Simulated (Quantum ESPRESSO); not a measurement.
```cif
data_H6AlLa
_chemical_formula_sum 'H6 Al1 La1'
_space_group_name_H-M_alt 'P 1'
_space_group_IT_number 1
_cell_length_a 4.30705
_cell_length_b 4.30705
_cell_length_c 4.30705
_cell_angle_alpha 98.302
_cell_angle_beta 98.302
_cell_angle_gamma 98.302
loop_
_space_group_symop_operation_xyz
  'x, y, z'
loop_
_atom_site_label
_atom_site_type_symbol
_atom_site_fract_x
_atom_site_fract_y
_atom_site_fract_z
_atom_site_occupancy
H1 H 0.93995 0.29183 0.29183 1
H2 H 0.06005 0.70817 0.70817 1
H3 H 0.29183 0.93995 0.29183 1
H4 H 0.70817 0.06005 0.70817 1
H5 H 0.29183 0.29183 0.93995 1
H6 H 0.70817 0.70817 0.06005 1
Al1 Al 0.00000 0.00000 0.00000 1
La1 La 0.50000 0.50000 0.50000 1
```

The geometry is that of Materials Project entry mp-1079283, symmetrised and not relaxed again.

**Question.** What does PBEsol (pw.x of Quantum ESPRESSO, ONCV potentials, no spin-orbit coupling) give for the electronic structure near the Fermi level?

**Answer.** The PBEsol gap is indirect, 2.30 eV, from L to Γ; the smallest direct gap is 2.92 eV. The 4f states are in the valence at their DFT position.

The structure is a Materials Project entry; no match was found in the copy of COD used, and its stability was not checked.
